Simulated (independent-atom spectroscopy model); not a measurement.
Calculated for a thin film: kinematic factor at the mean atomic weight, Rutherford cross section in the laboratory frame with L'Ecuyer screening, area = atoms × cross section. Energy loss, isotope splitting and nuclear resonances are left out, resolution is ideal, and atoms about as light as the ion give no peak. Conditions: 2 MeV ⁴He ions, scattering angle 120°.

Question: Which composition gives this spectrum?

```
energy (keV)  relative intensity
        1277                43.7
        1629                51.5
        1747               100.0
```

In this model the signal per atom, relative to the largest, is 0.109 for the peak at 1277, 0.515 for the peak at 1629, 1.00 for the peak at 1747.

A. YAl₃Ni₂
B. YAl₃Ni
C. YAl₂Ni
D. YAl₄Ni

Answer: D. Assignments: 1277 Al, 1629 Ni, 1747 Y. Intensity over signal per atom gives Al 43.7/0.109 ≈ 400, Ni 51.5/0.515 ≈ 100, Y 100.0/1.00 ≈ 100, in the ratio 4 : 1 : 1.
